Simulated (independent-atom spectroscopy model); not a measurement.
**Angle-resolved photoemission from 2.9 nm Zr on SrTiO₃**

Model calculation of the angle-resolved photoelectron peak ratio of a uniform film on a substrate, with effective attenuation lengths from TPP-2M inelastic mean free paths (nominal band gaps) corrected for elastic scattering by the single-scattering albedo, Dirac-Hartree-Slater cross sections, magic-angle geometry in the dipole approximation. Angles are from the surface normal. Film Zr (5.92 g/cm³) on SrTiO₃ (5.12 g/cm³), photon energy 1486.7 eV, peaks Zr 3p3/2 (film) and O 1s (substrate).

Attenuation lengths: 2.05 nm for the film peak in the film, 1.74 nm for the substrate peak in the film and 1.58 nm in the substrate.

The ratio is R = R∞·[1 − exp(−d/(L_f cos θ))]/exp(−d/(L_s cos θ)), with L_f and L_s the first two lengths and R∞ = 1.768 the ratio of the bulk signals, which holds the third.

```tsv
emission angle (°)	film/substrate ratio
0	7.11
10	7.35
20	8.14
30	9.79
40	13.2
45	16.2
50	21.1
55	29.7
```
